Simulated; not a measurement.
Si₃N₄:
```
CELL_PARAMETERS angstrom
      7.62466     0.00000     0.00000
     -3.81233     6.60315     0.00000
      0.00000     0.00000     2.91047
ATOMIC_POSITIONS crystal
  Si 0.17396 0.76758 0.25000
  Si 0.40638 0.17396 0.75000
  Si 0.23242 0.40638 0.25000
  Si 0.82604 0.23242 0.75000
  Si 0.59362 0.82604 0.25000
  Si 0.76758 0.59362 0.75000
  N  0.33333 0.66667 0.25000
  N  0.66667 0.33333 0.75000
  N  0.33000 0.02963 0.25000
  N  0.30037 0.33000 0.75000
  N  0.97037 0.30037 0.25000
  N  0.67000 0.97037 0.75000
  N  0.69963 0.67000 0.25000
  N  0.02963 0.69963 0.75000
```

Tensor components refer to the Cartesian frame of this cell.

Problem. Give the high-frequency dielectric tensor and the Born effective charge tensors of the independent atoms from DFPT, PBEsol (plane waves, PAW).

Solution. 
ε∞:
```
4.29  0.00  0.00
0.00  4.29  0.00
0.00  0.00  4.37
```
Z* of atom 1 (Si), rows: field, columns: displacement, in e:
```
3.16  0.07  0.00
0.10  3.55  0.00
0.00  0.00  3.40
```
Z* of atom 7 (N), rows: field, columns: displacement, in e:
```
-2.96   0.05   0.00
-0.05  -2.96   0.00
 0.00   0.00  -1.73
```
Z* of atom 9 (N), rows: field, columns: displacement, in e:
```
-1.58  -0.07   0.00
-0.06  -3.17   0.00
 0.00   0.00  -2.83
```

Space group P6_3/m. The PBEsol relaxation kept the symmetry of its start; of distortions, only those at the zone centre were tested.

Potentials: the later of the program's two PAW sets.
